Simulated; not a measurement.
Input:

Input:
```yaml
crystal:
  lattice:
    - [4.6226619332, 0.0, 0.0]
    - [0.0, 4.6226619332, 0.0]
    - [0.0, 0.0, 4.6226619332]
  atoms:
    - { symbol: Y, position: [0.0, 0.0, 0.0] }
    - { symbol: In, position: [0.0, 0.5, 0.5] }
    - { symbol: In, position: [0.5, 0.0, 0.5] }
    - { symbol: In, position: [0.5, 0.5, 0.0] }
kpoints:
  mp_grid: { grid: [9, 9, 9] }
hamiltonian:
  xc: r2scan
  pseudopotentials: { paw: { folder: ./paw }, kind: paw }
scf:
  occupations: { method: gaussian, width: 0.1 }
relax:
  f_tol: 0.01
  max_steps: 60
  cell: { stress_tol: 0.008 }
output: { eigenvalues: true }
```

Output (shortened):

```
Pseudopotential: Y, paw, valence charge 11
Pseudopotential: In, paw, valence charge 13
Functional definition: r2SCAN
Crystal: 4 atoms, lattice volume = 98.782 Å³
Basis set: ecut = 500 eV, 2517 PW (Γ), exchange–correlation on 144×144×144 points (64 copies of the dense FFT grid, shifted against one another)
Bands: 30, of which v1, the nominal top of the filled ones, is band 25 counted from 1 (24 counted from 0)
Symmetry: 48 space group operations
Space group: Pm-3m (ITA 221), of the structure as read, at distance tolerance 4.6e-5 Å
k-points: 35 of 729
SCF iter   1: F=—  HF=-20697.946485 eV  |F-HF|=—  |Δ(HF+E_count)|=         —  Δρ=3.13e-2  dr2=2.57e0  dr2_τ=4.94e-2  ethr=3.10e-3  ⟨swp⟩=6.0  Hψ=4178  notcnv=0
preconditioner: auto → Kerker (q_TF=auto, 2.436 Å⁻¹)
SCF iter   2: F=—  HF=-20697.574192 eV  |F-HF|=—  |Δ(HF+E_count)|=   3.72e-1  Δρ=1.83e-2  dr2=6.97e-1  dr2_τ=1.40e-2  ethr=3.10e-3  ⟨swp⟩=2.9  Hψ=2158  notcnv=0  defer=22
SCF iter   3: F=—  HF=-20697.542325 eV  |F-HF|=—  |Δ(HF+E_count)|=   3.19e-2  Δρ=5.67e-3  dr2=7.46e-2  dr2_τ=1.06e-3  ethr=1.39e-3  ⟨swp⟩=2.3  Hψ=1351  notcnv=0  defer=22
SCF iter   4: F=—  HF=-20697.536687 eV  |F-HF|=—  |Δ(HF+E_count)|=   5.64e-3  Δρ=1.40e-3  dr2=4.11e-3  dr2_τ=1.98e-4  ethr=1.49e-4  ⟨swp⟩=2.6  Hψ=1711  notcnv=0  defer=21
SCF iter   5: F=—  HF=-20697.537952 eV  |F-HF|=—  |Δ(HF+E_count)|=   1.26e-3  Δρ=4.92e-4  dr2=3.97e-4  dr2_τ=1.79e-5  ethr=8.22e-6  ⟨swp⟩=2.2  Hψ=1364  notcnv=0  defer=21
SCF iter   6: F=—  HF=-20697.538174 eV  |F-HF|=—  |Δ(HF+E_count)|=   2.22e-4  Δρ=1.32e-4  dr2=2.75e-5  dr2_τ=5.49e-7  ethr=7.94e-7  ⟨swp⟩=2.1  Hψ=1314  notcnv=0  defer=21
SCF iter   7: F=—  HF=-20697.538196 eV  |F-HF|=—  |Δ(HF+E_count)|=   2.12e-5  Δρ=3.25e-5  dr2=6.23e-7  dr2_τ=5.15e-8  ethr=5.49e-8  ⟨swp⟩=2.1  Hψ=1800  notcnv=0  defer=19
SCF iter   8: F=-20697.538197 eV  HF=-20697.538197 eV  |F-HF|=2.38e-8  |Δ(HF+E_count)|=   1.05e-6  Δρ=6.72e-6  dr2=5.38e-8  dr2_τ=9.04e-10  ethr=2.00e-10  ⟨swp⟩=9.2  Hψ=4930  notcnv=0
SCF 1 converged in 8 iterations: F = -20697.538197 eV  dr2 = 5.38e-8
relax step   1: F+E_penalty+E_count = -20697.53819670 eV  Δ(F+E_penalty+E_count) = +0.000e0 eV  max|allowed force component| = 0.0 eV/Å  Δτ_max = 0.0000 Å  P = -0.259 GPa  Ω = 98.782 Å³  (8 SCF iters, dr2 threshold 1.00e-7 eV, accepted)
Crystal: 4 atoms, lattice volume = 98.146 Å³
iter 1 solved again at ethr=5.51e-7 eV; its pass at ethr=3.10e-3 eV (dr2=2.75e-4 eV) is discarded
SCF iter   1: F=—  HF=-20697.536351 eV  |F-HF|=—  |Δ(HF+E_count)|=         —  Δρ=2.88e-4  dr2=2.86e-4  dr2_τ=7.96e-4  ethr=5.51e-7  ⟨swp⟩=2.0  Hψ=5208  notcnv=0
preconditioner: auto → Kerker (q_TF=auto, 2.438 Å⁻¹)
SCF iter   2: F=—  HF=-20697.538533 eV  |F-HF|=—  |Δ(HF+E_count)|=   2.18e-3  Δρ=2.38e-4  dr2=1.93e-4  dr2_τ=7.48e-7  ethr=5.51e-7  ⟨swp⟩=2.0  Hψ=1926  notcnv=0
SCF iter   3: F=—  HF=-20697.538485 eV  |F-HF|=—  |Δ(HF+E_count)|=   4.76e-5  Δρ=6.92e-5  dr2=8.62e-6  dr2_τ=2.84e-6  ethr=3.86e-7  ⟨swp⟩=2.0  Hψ=1252  notcnv=0
SCF iter   4: F=—  HF=-20697.538495 eV  |F-HF|=—  |Δ(HF+E_count)|=   9.35e-6  Δρ=4.51e-5  dr2=1.92e-6  dr2_τ=9.99e-8  ethr=1.72e-8  ⟨swp⟩=2.8  Hψ=1816  notcnv=0
SCF iter   5: F=—  HF=-20697.538495 eV  |F-HF|=—  |Δ(HF+E_count)|=   3.53e-7  Δρ=1.20e-5  dr2=4.13e-7  dr2_τ=2.61e-8  ethr=3.84e-9  ⟨swp⟩=2.0  Hψ=1932  notcnv=0
SCF iter   6: F=-20697.538495 eV  HF=-20697.538495 eV  |F-HF|=3.03e-9  |Δ(HF+E_count)|=   2.93e-9  Δρ=3.65e-6  dr2=2.93e-8  dr2_τ=4.63e-10  ethr=3.37e-10  ⟨swp⟩=4.5  Hψ=3531  notcnv=0
SCF 2 converged in 6 iterations: F = -20697.538495 eV  dr2 = 2.93e-8
relax step   2: F+E_penalty+E_count = -20697.53849493 eV  Δ(F+E_penalty+E_count) = -2.982e-4 eV  max|allowed force component| = 0.0 eV/Å  Δτ_max = 0.0000 Å  P = +0.141 GPa  Ω = 98.146 Å³  energy of the carried Pulay correction = +5.763e-5 eV  (6 SCF iters, …
Crystal: 4 atoms, lattice volume = 98.368 Å³
iter 1 solved again at ethr=6.87e-8 eV; its pass at ethr=3.10e-3 eV (dr2=3.43e-5 eV) is discarded
SCF iter   1: F=—  HF=-20697.538304 eV  |F-HF|=—  |Δ(HF+E_count)|=         —  Δρ=1.02e-4  dr2=3.48e-5  dr2_τ=9.87e-5  ethr=6.87e-8  ⟨swp⟩=2.0  Hψ=5206  notcnv=0
preconditioner: auto → Kerker (q_TF=auto, 2.437 Å⁻¹)
SCF iter   2: F=—  HF=-20697.538577 eV  |F-HF|=—  |Δ(HF+E_count)|=   2.72e-4  Δρ=8.38e-5  dr2=2.37e-5  dr2_τ=8.84e-8  ethr=6.87e-8  ⟨swp⟩=2.0  Hψ=1925  notcnv=0
SCF iter   3: F=—  HF=-20697.538571 eV  |F-HF|=—  |Δ(HF+E_count)|=   6.05e-6  Δρ=2.66e-5  dr2=6.07e-7  dr2_τ=4.74e-7  ethr=4.73e-8  ⟨swp⟩=2.0  Hψ=1260  notcnv=0
SCF iter   4: F=—  HF=-20697.538572 eV  |F-HF|=—  |Δ(HF+E_count)|=   7.07e-7  Δρ=1.53e-5  dr2=2.14e-7  dr2_τ=1.25e-8  ethr=1.21e-9  ⟨swp⟩=2.0  Hψ=1891  notcnv=0
SCF iter   5: F=—  HF=-20697.538572 eV  |F-HF|=—  |Δ(HF+E_count)|=   3.84e-8  Δρ=4.37e-6  dr2=5.06e-8  dr2_τ=3.40e-9  ethr=4.28e-10  ⟨swp⟩=2.0  Hψ=1933  notcnv=0
SCF iter   6: F=-20697.538572 eV  HF=-20697.538572 eV  |F-HF|=3.64e-11  |Δ(HF+E_count)|=   2.95e-9  Δρ=1.12e-6  dr2=2.76e-9  dr2_τ=7.58e-11  ethr=9.90e-11  ⟨swp⟩=4.0  Hψ=3148  notcnv=0
SCF 3 converged in 6 iterations: F = -20697.538572 eV  dr2 = 2.76e-9
relax step   3: F+E_penalty+E_count = -20697.53857166 eV  Δ(F+E_penalty+E_count) = -7.672e-5 eV  max|allowed force component| = 0.0 eV/Å  Δτ_max = 0.0000 Å  P = -0.001 GPa  Ω = 98.368 Å³  energy of the carried Pulay correction = +3.740e-5 eV  (6 SCF iters, …
Crystal: 4 atoms, lattice volume = 98.368 Å³
iter 1 solved again at ethr=3.65e-9 eV; its pass at ethr=3.10e-3 eV (dr2=1.83e-6 eV) is discarded
SCF iter   1: F=—  HF=-20697.538528 eV  |F-HF|=—  |Δ(HF+E_count)|=         —  Δρ=4.63e-6  dr2=4.94e-9  dr2_τ=1.93e-8  ethr=3.65e-9  ⟨swp⟩=4.3  Hψ=7938  notcnv=0
preconditioner: auto → Kerker (q_TF=auto, 2.437 Å⁻¹)
SCF iter   2: F=—  HF=-20697.538529 eV  |F-HF|=—  |Δ(HF+E_count)|=   2.91e-7  Δρ=2.55e-6  dr2=2.41e-9  dr2_τ=7.64e-10  ethr=9.88e-12  ⟨swp⟩=2.0  Hψ=1902  notcnv=0
SCF iter   3: F=—  HF=-20697.538529 eV  |F-HF|=—  |Δ(HF+E_count)|=   2.27e-9  Δρ=3.64e-7  dr2=3.14e-10  dr2_τ=9.22e-12  ethr=4.82e-12  ⟨swp⟩=2.4  Hψ=1817  notcnv=0
SCF iter   4: F=—  HF=-20697.538529 eV  |F-HF|=—  |Δ(HF+E_count)|=  1.31e-10  Δρ=1.27e-7  dr2=1.88e-11  dr2_τ=2.10e-12  ethr=1.00e-12  ⟨swp⟩=2.0  Hψ=1260  notcnv=0
SCF iter   5: F=-20697.538529 eV  HF=-20697.538529 eV  |F-HF|=7.28e-12  |Δ(HF+E_count)|=  1.82e-11  Δρ=2.56e-8  dr2=7.48e-13  dr2_τ=9.46e-14  ethr=1.00e-12  ⟨swp⟩=4.0  Hψ=4431  notcnv=0
SCF 4 converged in 5 iterations: F = -20697.538529 eV  dr2 = 7.48e-13
relax step   4: F+E_penalty+E_count = -20697.53852855 eV  Δ(F+E_penalty+E_count) = +4.311e-5 eV  max|allowed force component| = 0.0 eV/Å  Δτ_max = 0.0000 Å  P = -0.001 GPa  Ω = 98.368 Å³  stress off target by 1.42e-3 GPa  SCF on the basis re-selected at this …
basis re-selected at this cell: Δ(F+E_penalty+E_count) = +4.311e-5 eV, ΔP =  0.000 GPa vs the last step
the relaxation is at rest under the 48 symmetry operations that the run kept from its start: a minimum is not shown …
SCF converged after 5 iterations
Stability not checked: this state was not tested for a lower state beside it, because too few of the mixer's solves of this state at the end of the SCF gave a …
Free energy (F): -20697.538529 eV
Harris-Foulkes:  -20697.538529 eV  (|F-HF|=7.28e-12)
Internal energy: -20697.534705 eV  (E = F + TS)
E sigma→0 (E₀):  -20697.536617 eV
Entropy (-TS):   -0.003824 eV (-0.956 meV/atom)
Fermi energy:    11.763366 eV
--- Per-component energies (eV) ---
  E_band       = -142.492863
  E_kinetic    = 970.922731
  E_local      = -3439.760724  (includes V_loc(G=0)·N_el)
  E_nonlocal   = 1006.340145
  E_hartree    = 1347.720853
  E_xc         = -571.448270
  E_vxc        = -518.903077  (∫ρ·V_xc dr)
  E_paw        = -15534.166885  (= ΣΔE_a)
  E_vpaw       = -889.651897  (= ΣTr[D̂ρ^β])
  E_aug_tail   = -0.000264  (compensation charges beyond the density's cutoff)
  E_vtau       = 33.118554  (kinetic-family band-sum trace: ∫τ·v_τ [+ j·A + Jᵃ·Aᵃ] dr)
  E_ewald      = -4479.884988
  E_core_change = 2.742696  (= ΣΔE_core)
  E_smearing   = -0.003824  (= −TS)
  E_closure    =  0.000000  (closes the sum)
  Σ components = -20697.538529   (vs F -20697.538529, Δ=0.00e0)
  [band-id]    e_kinetic+e_local+e_nonlocal+2·e_hartree+e_vxc+e_vpaw+e_augmentation_tail+e_vtau = -142.492825   (vs E_band -142.492863, Δ=3.80e-5)
--- Forces (eV/Å), atoms counted from 1 ---
  atom   1  Y      0.00000000     0.00000000     0.00000000
  atom   2  In     0.00000000     0.00000000     0.00000000
  atom   3  In     0.00000000     0.00000000     0.00000000
  atom   4  In     0.00000000     0.00000000     0.00000000
  max |Σ_I F_I| component: 0.0 eV/Å
--- Stress (GPa, compression-positive) ---
       -0.001416       0.000000       0.000000
        0.000000      -0.001416       0.000000
        0.000000       0.000000      -0.001416
  P = ⅓ Tr σ = -0.0014 GPa (-0.014 kbar)
--- Band table (eV; the first three rows and the last of 35) ---
  k-point 0: bands = ["-32.6608", "-12.0289", "-12.0289", "-12.0289", "-3.6815", "-3.6815", "-3.6815", "-3.6769", "-3.4844", "-3.4844", "-3.3238", "-3.3238", "-3.3238", "-3.2342", "-3.2342", "-3.0617", "-3.0411", "-3.0411", "-3.0411", "1.9567", "8.8304", …
  k-point 1: bands = ["-32.6607", "-12.0336", "-12.0292", "-12.0292", "-3.6775", "-3.6646", "-3.6646", "-3.6637", "-3.4800", "-3.4719", "-3.3278", "-3.3217", "-3.3217", "-3.2437", "-3.2339", "-3.0711", "-3.0618", "-3.0618", "-3.0411", "2.0610", "8.0158", …
  k-point 2: bands = ["-32.6604", "-12.0456", "-12.0299", "-12.0299", "-3.6670", "-3.6272", "-3.6158", "-3.6158", "-3.4686", "-3.4372", "-3.3382", "-3.3170", "-3.3170", "-3.2716", "-3.2334", "-3.1197", "-3.1197", "-3.0979", "-3.0411", "2.3709", "6.8079", …
  k-point 34: bands = ["-32.6584", "-12.0537", "-12.0528", "-12.0528", "-3.5574", "-3.5484", "-3.5437", "-3.5437", "-3.4709", "-3.4709", "-3.4589", "-3.3143", "-3.3020", "-3.3020", "-3.2676", "-3.2676", "-3.0845", "-3.0845", "-3.0708", "6.1095", "6.5986", …
--- Relaxed structure (3 steps of the walk, 3 accepted, 1 SCFs on fresh bases) ---
  F+E_penalty+E_count = -20697.53852855 eV   max|allowed force component| = 0.0 eV/Å   (the final SCF, on the basis selected at the relaxed cell)
  cell:  # Å, volume = 98.3684 Å³
    - [4.616206309657348, 0.0, 0.0]
    - [0.0, 4.616206309657348, 0.0]
    - [0.0, 0.0, 4.616206309657348]
  atoms:
    - { symbol: Y, position: [0.0, 0.0, 0.0] }
    - { symbol: In, position: [0.0, 0.5, 0.5] }
    - { symbol: In, position: [0.5, 0.0, 0.5] }
    - { symbol: In, position: [0.5, 0.5, 0.0] }
```

Cost: very roughly 60 core-seconds on shared cores.

The workflow started from a Materials Project entry (that database holds measured and hypothetical structures alike); the Crystallography Open Database files this formula in space group No. 221, but the cells were not matched. Whether it is the stable phase at ambient conditions was not checked. The cell was relaxed with r²SCAN under the symmetry of its start; whether a distortion lowers the energy is not shown. The run is not spin-polarised. Scalar-relativistic: spin–orbit coupling is off unless named, which matters more the heavier the elements.

Potentials: the earlier of the program's two PAW sets. The files were generated under PBE; for other functionals the program regenerates the frozen cores, and for LDA and PBEsol the local potential too.

The program is a plane-wave DFT code.
